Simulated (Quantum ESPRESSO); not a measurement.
```
CELL_PARAMETERS angstrom
      4.18175     0.00000     0.00000
     -2.09087     3.62150     0.00000
      0.00000     0.00000     6.80891
ATOMIC_POSITIONS crystal
  Mg 0.00000 0.00000 0.50000
  Mg 0.00000 0.00000 0.00000
  Te 0.33333 0.66667 0.25000
  Te 0.66667 0.33333 0.75000
```

Cell and atoms were relaxed with PBEsol from Materials Project entry mp-1017510, within its symmetry.

Task: What does PBE (stringent potentials; Quantum ESPRESSO, PseudoDojo norm-conserving, 107 Ry, without SOC) give for the electronic structure near the Fermi level?

Result: The PBE gap is indirect, 0.84 eV, from Γ to K; the smallest direct gap is 2.00 eV. Without spin-orbit coupling, band edges of such heavy elements can be off by tenths of an eV.

This is not the ordinary phase of the substance; no match was found in the copy of COD used, and its stability was not checked.
